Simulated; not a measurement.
Yb:
```xyz
1
Lattice="0.0000 2.5344 2.5344 2.5344 0.0000 2.5344 2.5344 2.5344 0.0000" Properties=species:S:1:pos:R:3 pbc="T T T"
Yb     0.0000     0.0000     0.0000
```

Relaxed with PBEsol. Special points in fractions of this cell's reciprocal vectors: Γ (0.000, 0.000, 0.000); X (0.500, 0.000, 0.500); U (0.625, 0.250, 0.625); K (0.375, 0.375, 0.750); L (0.500, 0.500, 0.500); W (0.500, 0.250, 0.750).

List the band energies nearest the Fermi level at these points for PBEsol in a plane-wave PAW code.

In eV from the Fermi level; about four levels below and three above (degenerate sets whole), none deeper than 8.9 eV; points with the same levels are listed once.

```
k                                below                above
-  -----------------------------------  -------------------
Γ  -0.42 -0.42 -0.42 -0.30 -0.30 -0.30       2.94 2.94 2.94
X              -0.35 -0.34 -0.34 -0.08  2.12 7.08 7.58 7.58
U              -0.40 -0.35 -0.33 -0.17       0.08 1.45 4.83
L  -0.43 -0.43 -0.43 -0.32 -0.32 -0.29       0.63 2.70 2.70
W              -0.39 -0.39 -0.35 -0.03       0.87 0.87 3.14
```

Space group Fm-3m (fcc (Cu type)). Symmetry was held in the PBEsol relaxation. The workflow began spin-polarised and lost its moments. The volume lies over 15 % below that of the usual cell of this phase: another minimum, or an error of the functional. The 4f shell is in the valence. No Hubbard U is applied. Scalar-relativistic: spin–orbit coupling is off unless named, which matters more the heavier the elements.

Potentials: the later of the program's two PAW sets.
